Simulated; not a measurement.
HfS2 (CdI2 type)

```
HfS2
1.0
    3.63033     0.00000     0.00000
   -1.81516     3.14395     0.00000
    0.00000     0.00000     5.87901
Hf S
1 2
Direct
  0.00000   0.00000   0.00000
  0.33333   0.66667   0.24460
  0.66667   0.33333   0.75540
```

In each cell atom 1 (Hf, nearest neighbour S at 2.542 Å; its periodic images, 3.6 Å or more away, move with it) moves by s·(0.707, 0.707, 0.000) (along Cartesian [110]), the rest being held.

Calculation: r2SCAN+rVV10 (plane waves to 500 eV, PAW, scalar-relativistic). k mesh 8×8×5 (Γ-centred), Fermi-Dirac smearing 0.05 eV. Energies are smeared free energies. HfS2 is run without spin polarisation. HfS2 was relaxed with its symmetry unable to fall. Spin-orbit coupling is left out, though Hf is heavy. ΔE is measured from the undisplaced structure.

```tsv
s (Å)	ΔE (meV/cell)
-0.510	withheld
-0.408	551
-0.306	269
-0.204	104
-0.102	23
0.000	0
0.102	23
0.204	104
0.306	269
0.408	551
0.510	withheld
```

Question: Fit an even polynomial form (powers 2, 4) to the given rows and predict ΔE at s = 0.510.

Answer: Least squares on the 9 given rows: ΔE = (2274)·s² + (6238)·s⁴, in meV/cell with s in Å; root-mean-square residual 1.1 meV/cell. At 0.510 the fit gives 1013 meV/cell; the calculation gives 985 meV/cell, so the extrapolation is off by 28 (+2.8 %). The quadratic term alone would give 591 meV/cell.

(A displaced cell: forces are minus the slopes of the energy, force constants its curvatures, and phonons follow from these.)
